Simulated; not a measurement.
Ge (space group P6_3/mmc)

```xyz
8
Lattice="4.0052 0.0000 0.0000 -2.0026 3.4686 0.0000 0.0000 0.0000 13.1414" Properties=species:S:1:pos:R:3 pbc="T T T"
Ge     0.0000     0.0000     5.3458
Ge     0.0000     0.0000     7.7956
Ge     0.0000     0.0000    11.9165
Ge     0.0000     0.0000     1.2249
Ge     0.0000     2.3124     4.5226
Ge     2.0026     1.1562     8.6188
Ge     2.0026     1.1562    11.0933
Ge     0.0000     2.3124     2.0481
```

The slice is a (0001) plane (indices of the conventional cell) through the point (0.333, 0.667, 0.344) (fractional), spanned by u = [110] and v = [1 -1 0] in vectors of this cell: u (4.01 Å) and v (6.94 Å, at 90° to u). It covers one period; positions are fractions (u, v).

Method: PBEsol (plane waves to 420 eV, PAW, scalar-relativistic). k mesh 10×10×3. These are valence fields of a PAW run, semicore shells included where kept as valence: close to a nucleus they are smooth pseudo fields. Ge was relaxed with its symmetry unable to fall. This structure of Ge comes from the Materials Project and wasn't matched to a measured cell, so whether it has been observed is unchecked; the measured ambient cells at hand have space group No. 227.

### Question
Predict the map of the electron localisation function (ELF) on the slice.

### Answer
```
|xxx4566533356654xx|
|xx245553212355542x|
|344555310001355544|
|666664210001246666|
|888763100000136788|
|999753100000135799|
|888753100000135788|
|666654221112245666|
|555565433333456555|
|445577665556677554|
|445688865556888654|
|455799755455799755|
|556898653335689865|
|56799753xxx3579976|
|6679864xxxxx468976|
|5567753xxxxx357765|
|3356654xxxxx456653|
|12355542xxx2455532|
|001355544344555310|
|001246666666664210|
|000136788888763100|
|000135799999753100|
|000135788888753100|
|112245666666654221|
|333456555555565433|
|556677554445577665|
|556888654445688865|
|455799755455799755|
|335689865556898653|
|xx357997656799753x|
|xxx4689766679864xx|
|xxx3577655567753xx|
```
Scale: ten equal steps from 0.03 (start of '0') to 0.74 (end of '9'), in the order '0123456789'. Values: electron localisation function (ELF). The map has 18 points along u (one character each, u = 0 at the left) and 32 along v (v = 0 in the bottom row). Points within 0.5 Å of a nucleus are blanked (x), as the pseudised field means little there.
